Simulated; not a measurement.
The cell below belongs to a search over invented structures; it isn't taken from experiment.

Input and command of a plane-wave DFT calculation:

```yaml
crystal:
  lattice:
    - [2.93037526, 0.0, 0.0]
    - [-1.46518763, 2.53777942, 0.0]
    - [0.0, 0.0, 4.81773547]
  atoms:
    - { symbol: Ni, position: [0.33333333, 0.66666667, 0.25], spin: 2.0 }
    - { symbol: Ni, position: [0.66666667, 0.33333333, 0.75], spin: 2.0 }
    - { symbol: Ge, position: [0.0, 0.0, 0.0] }
basis:
  ecutwfc: 420
kpoints:
  mp_grid: { grid: [8, 8, 4] }
hamiltonian:
  xc: pbe
scf:
  occupations: { method: gaussian, width: 0.2 }
  lower_state_search: "off"
output:
  forces: true
  stress: true
  eigenvalues: true
  populations: true
magnetization:
  spin_polarized: true
relax:
  adjacent_minimum: "off"
  f_tol: 0.08
  max_steps: 16
  cell: { stress_tol: 0.8 }
```

```bash
dft run input.yaml --threads 1 --pin off --max-ram 2560MiB --backend cpu --events-out ev --progress --plain --runs-dir out
```

Processor: Arm Neoverse V1, 1 thread, on a host shared with other jobs.

Q: Estimate time, memory and problem size.

A: About 120 s, peak memory 0.37 GiB. It solves 33 bands at 35 k points (after reduction by symmetry) with about 763 plane waves (on the last cell), in 155 SCF iterations over 15 ionic steps.
